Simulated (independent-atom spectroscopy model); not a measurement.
**X-ray reflectivity of Cu / SiC**

Calculated: specular X-ray reflectivity by Parratt recursion with Névot-Croce roughness and Henke factors; no beam divergence or background; θ is the grazing angle of incidence, not 2θ. Photon energy 8047.8 eV; layers from the top.

```
layer  density (g/cm³)  thickness (nm)  roughness of its top (nm)
   Cu             8.27            1.72                       0.57
  SiC             3.21       substrate                        0.4
```

```
θ (°)  log₁₀ R
  0.1    -0.01
 0.15    -0.01
  0.2    -0.02
 0.25    -0.04
  0.3    -0.74
 0.35    -1.08
  0.4    -1.31
 0.45    -1.49
  0.5    -1.65
 0.55    -1.78
  0.6    -1.91
 0.65    -2.02
  0.7    -2.13
 0.75    -2.23
  0.8    -2.33
 0.85    -2.43
  0.9    -2.52
 0.95    -2.61
    1    -2.71
 1.05    -2.80
  1.1    -2.89
 1.15    -2.99
  1.2    -3.08
 1.25    -3.17
  1.3    -3.27
 1.35    -3.37
  1.4    -3.47
 1.45    -3.57
  1.5    -3.67
 1.55    -3.78
  1.6    -3.89
 1.65    -4.00
  1.7    -4.11
 1.75    -4.23
  1.8    -4.35
 1.85    -4.48
  1.9    -4.61
 1.95    -4.75
    2    -4.89
 2.05    -5.04
  2.1    -5.19
 2.15    -5.36
  2.2    -5.53
 2.25    -5.71
  2.3    -5.90
 2.35    -6.10
  2.4    -6.30
 2.45    -6.49
  2.5    -6.65
 2.55    -6.75
  2.6    -6.78
 2.65    -6.78
  2.7    -6.75
 2.75    -6.72
  2.8    -6.70
 2.85    -6.68
  2.9    -6.68
 2.95    -6.68
    3    -6.69
 3.05    -6.71
```

The reflectivity stays below one half from 0.3° on. Away from its ends the grid shows 1 minimum deeper than 0.02 in log₁₀ R, and log₁₀ R is -6.7 at 3.05°.
